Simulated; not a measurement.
A starting guess for RuS2:

```yaml
crystal:
  lattice:
    - [5.61060, 0.00000, 0.00000]
    - [0.00000, 5.61060, 0.00000]
    - [0.00000, 0.00000, 5.61060]
  atoms:
    - { symbol: Ru, position: [0.00000, 0.00000, 0.00000] }
    - { symbol: Ru, position: [0.50000, 0.00000, 0.50000] }
    - { symbol: Ru, position: [0.50000, 0.50000, 0.00000] }
    - { symbol: Ru, position: [0.00000, 0.50000, 0.50000] }
    - { symbol: S, position: [0.38831, 0.38831, 0.38831] }
    - { symbol: S, position: [0.11169, 0.61169, 0.88831] }
    - { symbol: S, position: [0.88831, 0.11169, 0.61169] }
    - { symbol: S, position: [0.61169, 0.88831, 0.11169] }
    - { symbol: S, position: [0.61169, 0.61169, 0.61169] }
    - { symbol: S, position: [0.88831, 0.38831, 0.11169] }
    - { symbol: S, position: [0.11169, 0.88831, 0.38831] }
    - { symbol: S, position: [0.38831, 0.11169, 0.88831] }
```

Q: What pressure and largest force component does PBEsol (plane waves, PAW) find here?

A: -3.1 GPa and 0.19 eV/Å.

Q: Cell and atoms are relaxed under the start's symmetry. What changes?

A: The volume shrinks by 1.6 % and the energy changes by -4 meV/atom; space group Pa-3. Structure at the end of this first relaxation, on a coarse k-mesh:
```yaml
crystal:
  lattice:
    - [5.58026, 0.00000, 0.00000]
    - [0.00000, 5.58026, 0.00000]
    - [0.00000, 0.00000, 5.58026]
  atoms:
    - { symbol: Ru, position: [0.00000, 0.00000, 0.00000] }
    - { symbol: Ru, position: [0.50000, 0.00000, 0.50000] }
    - { symbol: Ru, position: [0.50000, 0.50000, 0.00000] }
    - { symbol: Ru, position: [0.00000, 0.50000, 0.50000] }
    - { symbol: S, position: [0.38625, 0.38625, 0.38625] }
    - { symbol: S, position: [0.11375, 0.61375, 0.88625] }
    - { symbol: S, position: [0.88625, 0.11375, 0.61375] }
    - { symbol: S, position: [0.61375, 0.88625, 0.11375] }
    - { symbol: S, position: [0.61375, 0.61375, 0.61375] }
    - { symbol: S, position: [0.88625, 0.38625, 0.11375] }
    - { symbol: S, position: [0.11375, 0.88625, 0.38625] }
    - { symbol: S, position: [0.38625, 0.11375, 0.88625] }
```

The PBEsol relaxation kept the symmetry of its start. No spin polarisation was allowed.

Potentials: the later of the program's two PAW sets.
